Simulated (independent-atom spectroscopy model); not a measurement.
Calculated thin-foil intensities (RBEB ionisation, xraylib yields and rates) for an ideal detector. Only a fixed set of main lines is modelled (Kα, Kβ; from Sc Lℓ, Lη, Lα, Lβ1-4,6,15, Lγ1-3; from Gd Mα and Mβ, which are rough), and Siegbahn partners within 80 eV are merged at their weighted mean. Lines under 0.5 % are left out. Conditions: 200 keV beam, spectrum up to 20 keV.

Task: Which composition gives this spectrum?

```
energy (keV)  relative intensity
       0.183                29.3
       0.525               100.0
       2.622                46.7
       2.816                 3.8
       4.453                 1.8
       4.929                0.56
       5.031                46.2
       5.489                20.4
       5.497                 3.1
       5.593                 4.7
       5.851                 7.6
       6.327                 3.4
       6.610                 1.8
```

In this model the signal per atom, relative to the largest, is 0.314 for the peak at 0.183, 0.536 for the peak at 0.525, 1.00 for the peak at 2.622, 0.989 for the peak at 5.031.

A. PrB₂ClO₄
B. Pr₂B₄Cl₂O₃
C. Pr₂B₄Cl₃O₆
D. Pr₂B₂ClO₃

Result: A. Assignments: 0.183 B Kα1,2, 0.525 O Kα1,2, 2.622 Cl Kα1,2, 2.816 Cl Kβ1,3, 4.453 Pr Lℓ, 4.929 Pr Lη, 5.031 Pr Lα1,2, 5.489 Pr Lβ1, 5.497 Pr Lβ4, 5.593 Pr Lβ3, 5.851 Pr Lβ2,15, 6.327 Pr Lγ1, 6.610 Pr Lγ2,3. Intensity over signal per atom gives B 29.3/0.314 ≈ 93, O 100.0/0.536 ≈ 190, Cl 46.7/1.00 ≈ 47, Pr 46.2/0.989 ≈ 47, in the ratio 2 : 4 : 1 : 1.
